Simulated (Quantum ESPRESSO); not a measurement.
Field gradients of YBrO from a PBE PAW density (pw.x of a modified build of Quantum ESPRESSO, JTH datasets) with the all-electron reconstruction of Petrilli and co-workers. The input of pw.x:

```
&CONTROL
  calculation = 'scf'
  prefix = 'x'
  pseudo_dir = './pseudo'
  outdir = './out'
  tprnfor = .true.
/
&SYSTEM
  ibrav = 0
  nat = 6
  ntyp = 3
  ecutwfc = 45
  ecutrho = 180
  occupations = 'fixed'
  nbnd = 28
/
&ELECTRONS
  conv_thr = 1e-11
/
ATOMIC_SPECIES
Y 88.906 Y.GGA_PBE-JTH.UPF
Br 79.904 Br.GGA_PBE-JTH.UPF
O 15.999 O.GGA_PBE-JTH.UPF
CELL_PARAMETERS angstrom
    1.916339947048     1.106399384287    10.038633000000
   -1.916339947048     1.106399384287    10.038633000000
   -0.000000000000    -2.212798768574    10.038633000000
ATOMIC_POSITIONS crystal
Y      0.713770000000     0.713770000000     0.713770000000
Y      0.286230000000     0.286230000000     0.286230000000
Br     0.889120000000     0.889120000000     0.889120000000
Br     0.110880000000     0.110880000000     0.110880000000
O      0.638437000000     0.638437000000     0.638437000000
O      0.361563000000     0.361563000000     0.361563000000
K_POINTS automatic
7 7 7 0 0 0
```
Geometry: a computed entry of the Materials Project; it was not checked against measured cells. It is YBrO in R-3m; whether this form has been observed was not checked. Stability against distortions was not tested. The run has no spin polarisation.

Vzz is the sum of three terms, each taken along its main axis: the smooth valence density, the ions (nucleus and frozen core) with the augmentation charges of all other spheres, and the all-electron minus smooth density in the atom's own sphere. The split hangs on the datasets.  Cores are frozen. Against all-electron runs on small test molecules, this scheme's |Vzz| missed by −5 % on Br, −2 to +6 % on O.

```tsv
site	smooth valence density	ions and other spheres	own sphere	Vzz (a.u.)
Br (atoms 3, 4)	-0.110	0.125	?	?
O (atoms 5, 6)	0.157	-0.198	?	?
```

### Question
Fill in the missing entries.

### Answer

- Br (atoms 3, 4), own sphere: 0.526
- Br (atoms 3, 4), Vzz (a.u.): 0.541
- O (atoms 5, 6), own sphere: -0.134
- O (atoms 5, 6), Vzz (a.u.): -0.175
